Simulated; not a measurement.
AlIr:
Space group Cmcm (No. 63); a = 2.828 Å, b = 9.542 Å, c = 4.141 Å, α = β = γ = 90.00°

| atom | site | symmetry | x | y | z |
|---|---|---|---|---|---|
| Al | 4c | m2m | 0.0000 | 0.4142 | 0.2500 |
| Ir | 4c | m2m | 0.0000 | 0.1511 | 0.2500 |
(The calculation used a cell of 4 atoms; values per cell refer to that cell.)

Relaxed at zero pressure with r²SCAN (plane waves, PAW).

### Question
The volume is raised by 6 % and shape and atoms relax at that volume. What pressure results, and how do the axes share the change?

### Answer
-11.2 GPa; a 2.4 %, b 1.5 %, c 1.9 %; the energy rises by 31 meV/atom.

### Question
Give the new structure.

### Answer

Space group Cmcm (No. 63); a = 2.895 Å, b = 9.689 Å, c = 4.221 Å, α = β = γ = 90.00°

```csv
atom,site,symmetry,x,y,z
Al,4c,m2m,0.0000,0.4122,0.2500
Ir,4c,m2m,0.0000,0.1485,0.2500
```

The phase is kept; no other phase was compared at this pressure.

The start of the workflow was typed in or built on a structure type; neither database checked (COD, Materials Project) lists it. Its standing as an ambient phase is unchecked. The cell was relaxed with r²SCAN under the symmetry of its start; whether a distortion lowers the energy is not shown. No spin polarisation was allowed. Axis ratios of metals converge slowly with the k-mesh, so a and c are less sure than the volume. Spin–orbit coupling is left out wherever it is not named.

Potentials: the earlier of the program's two PAW sets. The files were generated under PBE; for other functionals the program regenerates the frozen cores, and for LDA and PBEsol the local potential too.
